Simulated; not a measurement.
The relaxed structure here is a generated cell of AlIr: the first start was made by a random draw of sites in a space group, and the end was not matched to a known phase here, so it may be hypothetical.

A relaxed cell of AlIr (Fm-3m (No. 225)), relaxed on a k-mesh at least as fine as the one used below. These are PBE (plane waves to 420 eV, PAW, scalar-relativistic) values and carry that method's errors. Γ-centred k-mesh 11×11×6 on the run's cell (coarser than for final values), Fermi–Dirac smearing 0.05 eV.

```
AlIr
1.0
    0.00000     2.52513     2.52513
    2.52513     0.00000     2.52513
    5.05027     5.05027     0.00000
Al Ir
2 2
Direct
  0.50000   0.50000   0.25000
  0.50000   0.50000   0.75000
  0.00000   0.00000   0.00000
  0.00000   0.00000   0.50000
```

Every atom was then displaced, and the forces became (eV/Å):

| atom | Fx | Fy | Fz |
|---|---|---|---|
| Al1 | -0.43 | -0.03 | 1.64 |
| Al2 | -0.34 | 0.88 | -0.70 |
| Ir3 | 0.44 | -0.20 | -0.16 |
| Ir4 | 0.33 | -0.66 | -0.79 |

Which atom was moved farthest relative to the others, and in which direction?

Al1, by (0.03, 0.00, -0.15) Å (0.15 Å, mean shift removed); the next is Al2 with 0.12 Å. Its force makes an angle of 178° with its move.

All displacements (Å):

```
atom      ux      uy      uz
----  ------  ------  ------
Al1   -0.004  -0.034  -0.145
Al2   -0.002  -0.095   0.098
Ir3   -0.063  -0.041   0.016
Ir4   -0.082   0.042   0.044
```

Estimate the energy cost of the displacement in the harmonic approximation and compare with the calculation.

For a harmonic well ΔE = −½ Σ F·u = 0.249 eV a cell, or 62 meV/atom. The calculated energy relative to the undisplaced cell is +0.06 eV/atom, so the harmonic estimate holds well.

The undisplaced cell is probably no minimum: from this displacement the run went on to Pm-3m (No. 221), 0.89 eV/atom below it.

No spin polarisation in the result.
